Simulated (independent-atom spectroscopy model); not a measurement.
## X-ray reflectivity of MgF₂ / MgO

Model calculation of the specular X-ray reflectivity by Parratt recursion with Névot-Croce roughness and Henke factors; no beam divergence or background; θ is the grazing angle of incidence, not 2θ. Photon energy 10000 eV; layers from the top.

```
layer  density (g/cm³)  thickness (nm)  roughness of its top (nm)
 MgF₂             2.88            1.77                       0.59
  MgO             3.58       substrate                       0.59
```

(θ (°), log₁₀ R): (0.100, 0.00), (0.150, -0.01), (0.200, -0.01), (0.250, -0.92), (0.300, -1.50), (0.350, -1.91), (0.400, -2.25), (0.450, -2.54), (0.500, -2.80), (0.550, -3.05), (0.600, -3.28), (0.650, -3.50), (0.700, -3.72), (0.750, -3.92), (0.800, -4.12), (0.850, -4.30), (0.900, -4.48), (0.950, -4.64), (1.000, -4.79), (1.050, -4.92), (1.100, -5.04), (1.150, -5.15), (1.200, -5.25), (1.250, -5.34), (1.300, -5.42), (1.350, -5.51), (1.400, -5.60), (1.450, -5.68), (1.500, -5.77), (1.550, -5.87), (1.600, -5.96), (1.650, -6.07), (1.700, -6.17), (1.750, -6.28), (1.800, -6.40), (1.850, -6.52), (1.900, -6.64), (1.950, -6.77), (2.000, -6.91), (2.050, -7.05)

The reflectivity stays below one half from 0.25° on. Away from its ends the grid shows no minima deeper than 0.02 in log₁₀ R, and log₁₀ R is -7.0 at 2.05°.
